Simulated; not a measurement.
# Property card for NiO

NiO:
```xyz
4
Lattice="1.4746 0.8514 4.7952 -1.4746 0.8514 4.7952 0.0000 -1.7027 4.7952" Properties=species:S:1:pos:R:3 pbc="T T T"
Ni     0.0000     0.0000     0.0000
O      0.0000     0.0000    10.7893
Ni     0.0000     0.0000     7.1929
O      0.0000     0.0000     3.5964
```
The run is spin-polarised; directions of the spins, atom by atom: ↑ 0 ↓ 0.

Space group R-3m (No. 166), nearly rock salt; conventional cell a = 2.949 Å, b = 2.949 Å, c = 7.193 Å, α = 90.00°, β = 90.00°, γ = 120.00°.

Method: the unnamed program at the r²SCAN level (PAW). Structure relaxed to zero pressure with the same functional. Other levels are named where they apply.

**Cell and energy**

* **Volume per atom**: 9.03 Å³
* **Density**: 6.87 g/cm³
* **Formation energy from the elements (no fitted shifts)**: -1.15 eV/atom

**Electronic structure**

- Band gap = 2.39 eV (indirect)
- Valence-band maximum = off the standard path, at k = (0.198, 0.349, 0.349) in fractions of the reciprocal vectors
- Conduction-band minimum = off the standard path, at k = (0.266, 0.266, 0.479) in fractions of the reciprocal vectors
- Direct gap at the conduction-band minimum = 2.61 eV
- Electron effective mass = 0.97, 1.1, 1.2 mₑ (principal values)
- Hole effective mass = 0.77, 0.91, 6.8 mₑ (principal values)

**Magnetism**

Magnetic order: antiferromagnetic
Net moment: 0.00 μB per atom

**Mechanics**

- Bulk modulus (Birch–Murnaghan fit): 217 GPa
- Pressure derivative B′: 4.4

**Charges**

- Bader charges: Ni +1.25, O -1.25 e

The cell lies within 0.08 Å of space group Fm-3m (rock salt), so the lower symmetry may be a remainder of the relaxation or due to the spin order. Symmetry was held in the r²SCAN relaxation, as lowered by the spin order. Spin order of the final state: antiferromagnetic, chosen from 5 collinear starts compared on coarse meshes (ties went to the first, and starts can fall back to one state), not a proven ground state. Textbook magnetic order: antiferromagnetic. Other orbital occupations within this spin state were not tried. No Hubbard U is applied. Point labels and valley counts follow the cell and symmetry of the run, lower than the named group. The references are the lowest solids computed at this level, not always the standard phases (solids in place of the gases).

Potentials: the earlier of the program's two PAW sets. The files were generated under PBE; for other functionals the program regenerates the frozen cores, and for LDA and PBEsol the local potential too.
